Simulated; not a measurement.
BaSi in space group Cmcm (No. 63; Ba on 4c, Si on 4c) under volume change, PBE in a plane-wave PAW code, shape and atoms relaxed at each volume.

| V (Å³/atom) | E − E(relaxed) (meV/atom) | P (GPa) |
|---|---|---|
| 28.717 | (withheld) | (withheld) |
| 29.663 | (withheld) | (withheld) |
| 30.610 | 3.0 | 1.06 |
| 31.557 | 0.0 | 0.00 |
| 32.504 | 2.7 | -0.88 |
| 33.450 | 10.0 | -1.56 |
| 34.397 | 20.8 | -2.05 |

Q: Complete the blanks.

A: 
- 28.717, E − E(relaxed) (meV/atom): 30.7
- 28.717, P (GPa): 3.75
- 29.663, E − E(relaxed) (meV/atom): 12.9
- 29.663, P (GPa): 2.31

Q: What does a third-order Birch–Murnaghan fit give for V₀, B₀ and B′?

A: V₀ = 31.56 Å³/atom, B₀ = 30.9 GPa, B′ = 5.5.

The workflow started from an entry of the Crystallography Open Database (COD). Its standing as an ambient phase is unchecked. The PBE relaxation kept the symmetry of its start; its stability against distortions is not shown here. Scalar-relativistic: spin–orbit coupling is off unless named, which matters more the heavier the elements.

Potentials: the later of the program's two PAW sets.
